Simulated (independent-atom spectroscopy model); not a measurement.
## Ba₂GdRuO₆: microprobe k-ratios

Material: Ba₂GdRuO₆, density 6.824 g/cm³ (from a DFT-relaxed cell). Simulated microprobe data: single-scattering Monte Carlo (8000 tracks, Dirac elastic cross sections, Joy-Luo stopping), k-ratios against notional pure-element standards, absorption on the way out, no fluorescence or Coster-Kronig feeding. H to Be give no line. Absorption of lines under 1 keV comes from tables that are poor there, so their k-ratios are uncertain by tens of per cent; lines near an edge of the matrix are ill-defined too.

Input settings:

```yaml
task: "epma"
elements: ["Ba", "Gd", "Ru", "O"]
counts: [2, 1, 1, 6]
density: 6.824   # g/cm^3
beam_energy: 15.0   # keV
take_off_angle: 52.5   # deg
```

Beam 15 keV at normal incidence, take-off angle 52.5°.

| line | mass share (%) | k-ratio | k / mass fraction | escaping fraction | mean depth (nm) |
| --- | --- | --- | --- | --- | --- |
| Ba Lα | 43.7 | 0.394 | 0.90 | 0.93 | 220 |
| Gd Lα | 25.0 | 0.217 | 0.87 | 0.94 | 190 |
| Ru Lα | 16.1 | 0.143 | 0.89 | 0.79 | 240 |
| O Kα | 15.3 | 0.0929 | 0.61 | 0.32 | 280 |

Run: 0.80 s of CPU time on 1 thread of Intel(R) Xeon(R) Processor @ 2.60GHz (shared host), peak memory 0.87 GiB. The time includes the standards where they had not yet been cached.
